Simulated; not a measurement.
Ag2S in space group Cmcm (No. 63; Ag on 4a, Ag on 4c, S on 4c) at seven volumes, PBEsol in a plane-wave PAW code, shape and atoms relaxed at each. One row is withheld.

```csv
V (Å³/atom),P (GPa),gap on the k-mesh (eV)
17.647,2.93,0.29
18.229,1.79,0.52
18.811,0.78,0.76
19.392,0.00,0.95
19.974,?,?
20.556,-0.66,0.87
21.138,-1.06,0.84
```

Question: Fit the shown pressures and predict the withheld one.

Answer: P = (3/2)B₀(x^(7/2) − x^(5/2))[1 + (3/4)(B′ − 4)(x − 1)] with x = (V₀/V)^(2/3). Least squares on the six rows gives V₀ = 19.485 Å³/atom, B₀ = 18.9 GPa, B′ = 9.81. At V = 19.974, x = 0.9836 and P = -0.41 GPa. The run itself gave -0.41 GPa.

Question: Do the same for the gap.

Answer: A parabola in y = ln(V/V₀) gives E_g = 0.90 + (2.4)y + (-41)y² eV; at y = 0.0248 that is 0.94 eV. The run gave 0.94 eV.

The first step of the workflow began from a Materials Project structure, measured or hypothetical; the Crystallography Open Database copy checked does not list it. COD files the formula under space group No. 4, 14, so this cell is another polymorph or a model. Its standing as an ambient phase is unchecked. Symmetry was held in the PBEsol relaxation; whether a distortion lowers the energy is not shown. The run is not spin-polarised. Spin–orbit coupling is left out wherever it is not named.

Potentials: the later of the program's two PAW sets.
